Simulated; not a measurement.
# Property card for two-dimensional Au

Au:
```yaml
crystal:
  lattice:
    - [2.74089, 0.00000, 0.00000]
    - [-1.37044, 2.37368, 0.00000]
    - [0.00000, 0.00000, 26.00000]
  atoms:
    - { symbol: Au, position: [0.00000, 0.00000, 0.50000] }
```
Free-standing layer in the xy plane with vacuum along z and no interaction between images.

Method: PBE (plane waves, PAW). Lattice and atoms are relaxed at this level; other levels are named.

Structure:

| Property | Value |
|---|---|
| In-plane lattice | a = 2.741 Å |
| Distance between the outermost nuclei | 0.00 Å |

Electronic structure:

| Property | Value |
|---|---|
| Electronic character | metallic |
| Work function | 5.50 eV |
| Gap with spin–orbit coupling | none |

Space group P6/mmm (flat triangular-type). The layer was typed in or built on a layer type; whether it exists free-standing was not checked. It is flat by the symmetry kept. The PBE relaxation kept the symmetry of its start; whether a distortion lowers the energy is not shown. Spin–orbit coupling is left out wherever it is not named.

Potentials: the later of the program's two PAW sets.
